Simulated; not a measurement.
Settings compared: KTe

input.yaml:

```yaml
crystal:
  lattice:
    - [0.0, 3.407215, 3.407215]
    - [3.407215, 0.0, 3.407215]
    - [3.407215, 3.407215, 0.0]
  atoms:
    - { symbol: K, position: [0.0, 0.0, 0.0] }
    - { symbol: Te, position: [0.5, 0.5, 0.5] }
  symmetry: { tolerance: 0.0003 }
kpoints:
  mp_grid: { grid: [5, 5, 5], shift: [0, 0, 0] }
magnetization:
  spin_polarized: false
scf:
  occupations: { method: gaussian, width: 0.0909 }
hamiltonian:
  pseudopotentials: { kind: paw }
  xc: pbesol
basis:
  ecutwfc: 420
output:
  forces: true
  stress: true
  eigenvalues: true
relax:
  max_steps: 40
  cell: {}
```

The command:

```bash
dft run input.yaml --threads 1 --pin off --max-ram 2560MiB --backend cpu --events-out ev --progress --plain --runs-dir out
```

Origin of the cell: a known structure type with other elements, at an estimated volume, so it need not be a known compound.

Output of this run (shortened):

```
SCF iter   1: F=—  HF=-8418.185071 eV  Δρ=2.23e-3  dr2=4.12e-3
SCF iter   2: F=—  HF=-8418.183634 eV  Δρ=1.26e-3  dr2=1.69e-3  defer=1
SCF iter   3: F=—  HF=-8418.183443 eV  Δρ=5.99e-4  dr2=7.00e-4  defer=1
SCF iter   4: F=—  HF=-8418.183329 eV  Δρ=3.19e-4  dr2=1.21e-4  defer=1
SCF iter   5: F=—  HF=-8418.183324 eV  Δρ=8.23e-5  dr2=6.99e-6  defer=1
SCF iter   6: F=—  HF=-8418.183336 eV  Δρ=4.69e-5  dr2=3.14e-6  defer=1
SCF iter   7: F=—  HF=-8418.183334 eV  Δρ=1.45e-5  dr2=2.28e-7  defer=1
SCF iter   8: F=-8418.183334 eV  HF=-8418.183335 eV  Δρ=4.53e-6  dr2=3.51e-8
relax step   1: F+E_penalty+E_count = -8418.183334 eV  Δ(F+E_penalty+E_count) = +0.000e0 eV  max|allowed force component| = 0.0 eV/Å  Δτ_max = 0.0000 Å  P = +0.753 GPa  Ω = 79.109 Å³  (8 SCF […]
relax step   2: F+E_penalty+E_count = -8418.189840 eV  Δ(F+E_penalty+E_count) = -6.506e-3 eV  max|allowed force component| = 0.0 eV/Å  Δτ_max = 0.0000 Å  P = +0.377 GPa  Ω = 81.002 Å³  energy […]
relax step   3: F+E_penalty+E_count = -8418.192199 eV  Δ(F+E_penalty+E_count) = -2.359e-3 eV  max|allowed force component| = 0.0 eV/Å  Δτ_max = 0.0000 Å  P = +0.031 GPa  Ω = 82.992 Å³  energy […]
relax step   4: F+E_penalty+E_count = -8418.192439 eV  Δ(F+E_penalty+E_count) = -2.390e-4 eV  max|allowed force component| = 0.0 eV/Å  Δτ_max = 0.0000 Å  P = +0.030 GPa  Ω = 82.992 Å³  stress off target by 2.99e-2 GPa […]
SCF 4 converged in 7 iterations: F = -8418.192439 eV  dr2 = 1.53e-11
basis re-selected at this cell: Δ(F+E_penalty+E_count) = -2.390e-4 eV, ΔP = -0.001 GPa vs the last step (what re-selecting the basis moved, of the pressure what is left beyond the Pulay corre […]
SCF converged after 7 iterations
Free energy (F): -8418.192439 eV
Harris-Foulkes:  -8418.192439 eV  (|F-HF|=1.82e-11)
Internal energy: -8418.163769 eV  (E = F + TS)
E sigma→0 (E₀):  -8418.178104 eV
Entropy (-TS):   -0.028670 eV (-14.335 meV/atom)
Fermi energy:    3.195758 eV
--- Per-component energies (eV) ---
  E_band       = -423.527535
  E_kinetic    = 434.404842
  E_local      = -2159.711029  (includes V_loc(G=0)·N_el)
  E_nonlocal   = -294.010660
  E_hartree    = 1136.233249
  E_xc         = -255.831804
  E_vxc        = -266.497894  (∫ρ·V_xc dr)
  E_paw        = -5346.776855  (= ΣΔE_a)
  E_vpaw       = -410.178945  (= ΣTr[D̂ρ^β])
  E_aug_tail   = -0.000200  (compensation charges beyond the density's cutoff)
  E_ewald      = -1932.954014
  E_core_change = 0.482700  (= ΣΔE_core)
  E_smearing   = -0.028670  (= −TS)
  Σ components = -8418.192439   (vs F -8418.192439, Δ=0.00e0)
--- Forces (eV/Å), atoms counted from 1 ---
  atom   1  K      0.000000    -0.000000     0.000000
  atom   2  Te    -0.000000     0.000000     0.000000
  max |Σ_I F_I| component: 0.0 eV/Å
--- Stress (GPa, compression-positive) ---
        0.029904      -0.000000      -0.000000
       -0.000000       0.029904      -0.000000
       -0.000000      -0.000000       0.029904
  P = ⅓ Tr σ = 0.0299 GPa (0.299 kbar)
--- Relaxed structure (3 steps of the walk, 3 accepted, 1 SCFs on fresh bases) ---
  F+E_penalty+E_count = -8418.192439 eV   max|allowed force component| = 0.0 eV/Å   (the final SCF, on the basis selected at the relaxed cell)
  cell:  # Å, volume = 82.9924 Å³
    - [0.0, 3.462071, 3.462071]
    - [3.462071, 0.0, 3.462071]
    - [3.462071, 3.462071, 0.0]
  atoms:
    - { symbol: K, position: [0.0, 0.0, 0.0] }
    - { symbol: Te, position: [0.500000, 0.500000, 0.500000] }
```

The same input was run again with these changes:

1. `scf.lower_state_search` default → "off"
2. `magnetization` { spin_polarized: false } → { spin_polarized: true } (starts: flip); typed moments: none
3. `basis.xc_grid` default → 4
4. `magnetization` { spin_polarized: false } → { spin_polarized: true } (starts: random); typed moments: K1 1, Te2 2

| run | end | SCF iterations | volume (Å³/atom) | max force component (eV/Å) | moment (μB) | ΔE(σ→0) (meV/atom) |
| --- | --- | --- | --- | --- | --- | --- |
| base | converged | 25 | 41.50 | 0.000 | – | 0 |
| 1 | converged | 25 | 41.50 | 0.000 | – | 0.00 |
| 2 | converged | 38 | 42.44 | 0.000 | 0.98 | -21.37 |
| 3 | converged | 25 | 41.50 | 0.000 | – | 0.00 |
| 4 | converged | 40 | 42.44 | 0.000 | 0.98 | -21.37 |

Energies are compared only where functional, datasets, charge and starting cell are the same.


Caveats of the base run: no moments, though an odd count or open d shells may carry them; no spin-orbit coupling, though heavy elements are present; the k mesh is coarse if the cell is a metal; the relaxation held the start's symmetry, so the end may be a saddle point.

Run 2: one start, so the magnetic state may not be the lowest; spin is on but no moment was typed.
Run 4: one start, so the magnetic state may not be the lowest.

The base run ran for 5.4 s on 1 thread of Arm Neoverse V1 (shared host), peak memory 0.32 GiB, from the program's own first density.
